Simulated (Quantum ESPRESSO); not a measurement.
Field gradients of CdTe from the PAW reconstruction of the field gradient on a scalar-relativistic PBE ground state (a modified build of Quantum ESPRESSO, JTH datasets). The input of pw.x:

```
&CONTROL
  calculation = 'scf'
  prefix = 'x'
  pseudo_dir = './pseudo'
  outdir = './out'
  tprnfor = .true.
/
&SYSTEM
  ibrav = 0
  nat = 2
  ntyp = 2
  ecutwfc = 40
  ecutrho = 160
  occupations = 'fixed'
  nbnd = 13
/
&ELECTRONS
  conv_thr = 1e-11
/
ATOMIC_SPECIES
Cd 112.414 Cd.GGA_PBE-JTH.UPF
Te 127.600 Te.GGA_PBE-JTH.UPF
CELL_PARAMETERS angstrom
   -0.000000000000     3.347757300000     3.249293850000
    3.249293850000     0.000000000000     3.249293850000
    3.249293850000     3.347757300000    -0.000000000000
ATOMIC_POSITIONS crystal
Cd     0.000000000000     0.000000000000     0.000000000000
Te     0.250000000000     0.250000000000     0.250000000000
K_POINTS automatic
6 6 6 0 0 0
```
The cell was made here from a computed Materials Project entry: strained by +2 % along the cube axis and by -1 % across it, atoms relaxed (PBE without dispersion, pw.x of Quantum ESPRESSO, symmetry kept). The parent is CdTe in F-43m. Stability against distortions was not tested.

Vzz is the sum of three terms, each taken along its main axis: the smooth valence density, the ions (nucleus and frozen core) with the augmentation charges of all other spheres, and the all-electron minus smooth density in the atom's own sphere. The split hangs on the datasets.  Cores are frozen. Cd, Te had no test against all-electron runs. Spin–orbit coupling is left out, a limit on Te.

| site | smooth valence density | ions and other spheres | own sphere | Vzz (a.u.) |
|---|---|---|---|---|
| Cd (atom 1) | -0.002 | 0.004 | … | … |
| Te (atom 2) | -0.003 | 0.005 | … | … |

Task: Some entries are withheld; supply them.

Result: 
- Cd (atom 1), own sphere: -0.078
- Cd (atom 1), Vzz (a.u.): -0.076
- Te (atom 2), own sphere: 0.185
- Te (atom 2), Vzz (a.u.): 0.187
